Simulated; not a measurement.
MgSe:
Space group P6₃mc (No. 186); a = b = 4.172 Å, c = 6.715 Å, α = β = 90.00°, γ = 120.00°

```
atom  site  symmetry       x       y       z
----  ----  --------  ------  ------  ------
Mg      2b       3m.  0.6667  0.3333  0.4978
Se      2b       3m.  0.3333  0.6667  0.3772
```

Relaxed at zero pressure with LDA in a plane-wave PAW code.

Q: The volume is raised by 9 % and shape and atoms relax at that volume. What pressure results, and how do the axes share the change?

A: -3.7 GPa; a 2.8 %, b 2.8 %, c 3.1 %; the energy rises by 28 meV/atom.

Q: The gap sampled on the k-mesh is 2.55 eV before. And after?

A: 2.19 eV.

Q: Give the new structure.

A: 
Space group P6₃mc (No. 186); a = 4.2899 Å, b = 4.2899 Å, c = 6.9216 Å, α = 90.00°, β = 90.00°, γ = 120.00°

| atom | site | symmetry | x | y | z |
|---|---|---|---|---|---|
| Mg | 2b | 3m. | 0.6667 | 0.3333 | 0.4981 |
| Se | 2b | 3m. | 0.3333 | 0.6667 | 0.3769 |

The phase is kept; no other phase was compared at this pressure.

Space group P6_3mc (wurtzite). The workflow started from a Materials Project entry (that database holds measured and hypothetical structures alike); the Crystallography Open Database copy checked does not list it. COD files the formula under space group No. 225, so this cell is another polymorph or a model. Its standing as an ambient phase is unchecked. The LDA relaxation kept the symmetry of its start; whether a distortion lowers the energy is not shown. Scalar-relativistic: spin–orbit coupling is off unless named, which matters more the heavier the elements.

Potentials: the later of the program's two PAW sets.
